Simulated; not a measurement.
Relaxing SrTe in the wurtzite type

First guess:

```xyz
4
Lattice="4.5559 0.0000 0.0000 -2.2779 3.9455 0.0000 0.0000 0.0000 7.4260" Properties=species:S:1:pos:R:3 pbc="T T T"
Sr    0.0000    2.6303    0.0000
Sr    2.2779    1.3152    3.7130
Te    0.0000    2.6303    2.7922
Te    2.2779    1.3152    6.5052
```

Method: DFT, PBE, PAW with the program's default frozen-core files, scalar-relativistic.

Cell and atoms relax within the symmetry of the start on a 10×10×6 k mesh with 0.05 eV Fermi–Dirac smearing.

The start is built from a prototype, known or not as a phase of this compound; the cutoff is 420 eV.

Spin–orbit coupling is left out, though it moves levels of the heavy atoms by tenths of an eV or more.

**Question.** What is the pressure of the first guess?

**Answer.** 22.5 GPa.

**Question.** What does it relax to?

**Answer.** a = 5.693 Å, b = 5.693 Å, c = 6.654 Å, α = 90.00°, β = 90.00°, γ = 120.00° (conventional cell), 46.70 Å³ per atom:
```cif
data_structure
_symmetry_space_group_name_H-M 'P6_3/mmc'
_symmetry_Int_Tables_number 194
_cell_length_a 5.6934
_cell_length_b 5.6934
_cell_length_c 6.6538
_cell_angle_alpha 90.000
_cell_angle_beta 90.000
_cell_angle_gamma 120.000
_cell_volume 186.78
loop_
_atom_site_label
_atom_site_type_symbol
_atom_site_symmetry_multiplicity
_atom_site_Wyckoff_symbol
_atom_site_fract_x
_atom_site_fract_y
_atom_site_fract_z
_atom_site_occupancy
Sr1 Sr 2 d 0.33333 0.66667 0.75000 1
Te1 Te 2 c 0.33333 0.66667 0.25000 1
```

**Question.** How much energy does the relaxation release?

**Answer.** 1042 meV/atom.

The run behind this (4 atoms in its input) needed 2.9 min of wall time on one thread of Intel Xeon 6975P-C (Granite Rapids). Command: `dft run input.yaml --threads 1 --pin off --max-ram 3072MiB --backend cpu --events-out ev --progress --plain --runs-dir out`. The host was shared, and the program was a development build.
